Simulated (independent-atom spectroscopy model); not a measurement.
# Simulated characterisation of CaHClO

Density 2.416 g/cm³ (from a DFT-relaxed cell); formula mass 92.5 g/mol; mass fractions Ca 43.3 %, H 1.1 %, Cl 38.3 %, O 17.3 %.

**Photon attenuation.** Computed as the mass-weighted sum of elemental attenuation coefficients from the Elam tables.

```tsv
hν (keV)	μ/ρ (cm²/g)	half-value layer (mm)	photo (%)	coherent (%)	incoherent (%)
2.33	421.3	0.00681	99.4	0.5	0.0
5	418.7	0.00685	99.7	0.3	0.0
8.048	116.0	0.0247	99.1	0.8	0.1
8.2	110.2	0.0260	99.1	0.8	0.1
15	20.06	0.143	97.2	2.2	0.6
17.48	12.93	0.222	96.2	2.8	1.0
20	8.775	0.327	95.1	3.4	1.6
77.1	0.3112	9.22	42.1	10.5	47.4
150	0.1556	18.4	10.3	6.1	83.6
200	0.1321	21.7	5.0	4.1	90.9
```

**Core-loss edges.** Calculated core-loss signals from Born partial cross sections, each subshell integrated from its own tabulated edge; fine structure, white lines and giant resonances are missing. Listed are K, p, d and f edges from 35 to 3200 eV; where a pair is split by more than 0.35 of the window only the lower edge is given, and overlap of windows is ignored.

Conditions: 200 keV beam, collection semi-angle 20 mrad, window 100 eV.

```csv
edge (eV),assignment,relative intensity,cross section (b)
200,"Cl L2,3",100.0,38300
346,"Ca L2,3",36.2,13900
532,O K,4.6,1750
2822,Cl K,0.075,28.8
```

**Photoelectron survey.** Simulated without chemical shifts from Dirac-Slater cross sections, dipole angular factors and TPP-2M paths; analyser transmission is flat. The TPP-2M gap parameter is set to 0, which shortens the paths if the solid is an insulator. Listed are full shells bound by more than 14 eV, with kinetic energy above 150 eV and area above 1 % of the strongest (a doublet is listed only if both partners pass the cuts on binding and kinetic energy, and then whole if its stronger partner passes 1 %); Auger lines and the 2s levels of N, O and F are left out, and shallow levels are bands in real solids.

Conditions: photon energy 1486.7 eV, 54.7° between source and analyser.

Peaks as binding energy (eV) (assignment, relative intensity): 18.0 (Cl 3s, 6.8), 25.4 (Ca 3p, 18.6), 44.3 (Ca 3s, 12.8), 200.0 (Cl 2p3/2, 50.0), 202.0 (Cl 2p1/2, 25.6), 270.0 (Cl 2s, 54.5), 346.2 (Ca 2p3/2, 100.0), 349.7 (Ca 2p1/2, 51.3), 438.4 (Ca 2s, 74.6), 532.0 (O 1s, 77.0).

**X-ray optical constants.** With n = 1 − δ + iβ, δ and β are computed by summing Henke factors over the formula unit; they are rough near edges. The attenuation length counts photoabsorption alone, and no critical angle is given where β exceeds 0.3 δ.

```
hν (eV)          δ          β  attenuation length (μm)  critical angle (°)
   55.8  8.688e-02  2.232e-02                   0.0792                23.9
  91.84  2.686e-02  7.892e-03                    0.136                13.3
  676.8  1.016e-03  3.670e-04                    0.397                   –
 1486.7  2.210e-04  2.270e-05                     2.92                1.20
   2250  9.362e-05  4.862e-06                     9.02               0.784
   3610  3.619e-05  2.953e-06                     9.26               0.487
 4510.8  2.393e-05  2.960e-06                     7.39               0.396
 5414.7  1.711e-05  1.515e-06                     12.0               0.335
 6930.3  1.055e-05  6.025e-07                     23.6               0.263
  11000  4.181e-06  1.035e-07                     86.7               0.166
22162.9  1.021e-06  6.654e-09                      669              0.0819
```

The total electron density is 0.723 per Å³.
